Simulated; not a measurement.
Relaxation of a relaxed AlFe cell, doubled along one cell vector, shaken by Gaussian noise of σ = 0.08 Å a coordinate; 8 atoms in the cell, which starts as P1 (No. 1), aP8; a = 2.9559 Å, b = 5.6753 Å, c = 5.9118 Å, α = β = γ = 90.00°. Computed with PBEsol (plane waves to 420 eV, PAW, scalar-relativistic). Γ-centred k-mesh 11×6×6 on the run's cell (coarser than for final values), Fermi–Dirac smearing 0.05 eV. This is the first round of the run. Spin-polarised start, with parallel moments on Fe.

The optimiser's lines from the output (shortened; P is positive under compression):

```
relax step   1: F+E_penalty+E_count = -19894.45736440 eV  Δ(F+E_penalty+E_count) = +0.000e0 eV  max|allowed force component| = 2.158e0 eV/Å  Δτ_max = 0.0000 Å  P = +1.923 GPa  Ω = 99.173 Å³  (19 SCF iters, dr2 threshold 1.00e-7 eV, accepted)
relax step   2: F+E_penalty+E_count = -19895.12484024 eV  Δ(F+E_penalty+E_count) = -6.675e-1 eV  max|allowed force component| = 1.057e0 eV/Å  Δτ_max = 0.1158 Å  P = +1.612 GPa  Ω = 98.255 Å³  (11 SCF iters, dr2 threshold 8.00e-7 eV, accepted)
relax step   3: F+E_penalty+E_count = -19895.34968066 eV  Δ(F+E_penalty+E_count) = -2.248e-1 eV  max|allowed force component| = 3.606e-2 eV/Å  Δτ_max = 0.1230 Å  P = -0.666 GPa  Ω = 99.466 Å³  (11 SCF iters, dr2 threshold 8.00e-7 eV, accepted)
relax step   4: F+E_penalty+E_count = -19895.35050687 eV  Δ(F+E_penalty+E_count) = -8.262e-4 eV  max|allowed force component| = 3.739e-2 eV/Å  Δτ_max = 0.0055 Å  P = -0.385 GPa  Ω = 99.366 Å³  (10 SCF iters, dr2 threshold 8.00e-7 eV, accepted)
relax step   5: F+E_penalty+E_count = -19895.35131886 eV  Δ(F+E_penalty+E_count) = -8.120e-4 eV  max|allowed force component| = 2.701e-3 eV/Å  Δτ_max = 0.0035 Å  P = -0.025 GPa  Ω = 99.054 Å³  (9 SCF iters, dr2 threshold 5.29e-7 eV, accepted)
relax step   6: F+E_penalty+E_count = -19895.35133276 eV  Δ(F+E_penalty+E_count) = -1.390e-5 eV  max|allowed force component| = 5.517e-4 eV/Å  Δτ_max = 0.0002 Å  P = +0.001 GPa  Ω = 99.033 Å³  (10 SCF iters, dr2 threshold 2.28e-9 eV, accepted)
relax step   7: F+E_penalty+E_count = -19895.35124881 eV  Δ(F+E_penalty+E_count) = +8.395e-5 eV  max|allowed force component| = 5.556e-4 eV/Å  Δτ_max = 0.0000 Å  P = -0.001 GPa  Ω = 99.033 Å³  stress off target by 4.13e-3 GPa  SCF on the basis re-selected at this cell (its energy is not comparable with the rows above)  (10 SCF iters)
```

From the first to the last row the energy changes by -0.11 eV/atom and the volume by -0.1 %. The last row is marked as not comparable with the walk above it, whose basis was carried along; it does compare with step 1, since both stand on a basis selected at the nominal cutoff for their own cell.

Later rounds, restarted from the end of this one on a renewed k-mesh, logged 6 more steps and released under 0.01 eV/atom more. The final structure after all rounds: P4/nmm, origin choice 1 (No. 129), tP4, AFLOW prototype AB_tP4_129_c_c (B11, as in TiCu); a = b = 2.9558 Å, c = 5.6753 Å, α = β = γ = 90.00°. Spin state reached: ferromagnetic (net 0.84 μB/atom), from parallel starting moments; other spin orders were not run from this start.

The relaxed structure here is a generated cell of AlFe: the first start was made by placing the elements on the sites of a structure type, and the end was not matched to a known phase here, so it may be hypothetical. Known forms of AlFe include space group No. 221.
